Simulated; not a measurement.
With plane-wave PAW PBEsol, ZnCu₂GeS₄ in the tetragonal phase (I-42m; Zn on 2a, Cu on 4d, Ge on 2b, S on 8i) relaxes to a = 5.255 Å, c = 10.528 Å. Zn has 4 nearest neighbours from 2.34 Å (tetrahedral); Cu has 4 nearest neighbours from 2.25 Å (tetrahedral); Ge has 4 nearest neighbours from 2.26 Å (tetrahedral); S has 4 nearest neighbours from 2.25 Å (tetrahedral). Its formation energy from the elements is -0.48 eV/atom, with no fitted shifts.

It is gapped at this level: 0.40 eV (direct). The valence maximum lies at Γ and the conduction minimum at Γ. HSE06 on the same cell gives 1.60 eV. Gap from PBEsol with spin–orbit coupling: 0.39 eV. The electron mass is 0.097, 0.097, 0.12 mₑ (principal values).

An equation-of-state fit gives a bulk modulus of 859 kbar. The relaxed-ion elastic constants in GPa are C11 = 115, C12 = 71.5, C13 = 71.2, C33 = 116, C44 = 50.3, C66 = 49.9. The elastic constants imply a Debye temperature near 359 K. Perturbation theory gives ε∞ = 9.90 (xx = yy), 10.8 (zz). Born charges are Zn +2.09, Cu +0.65, Ge +2.90, S -1.57 e. Bader charges are Zn +0.85, Cu +0.46, Ge +1.23, S -0.75 e.

The workflow started from a Materials Project entry (that database holds measured and hypothetical structures alike); the Crystallography Open Database copy checked does not list it. Whether it is the stable phase at ambient conditions was not checked. The PBEsol relaxation kept the symmetry of its start; its stability against distortions is not shown here. The run is not spin-polarised. The references are the lowest solids computed at this level, not always the standard phases. Spin–orbit coupling is left out wherever it is not named.

Potentials: the later of the program's two PAW sets.
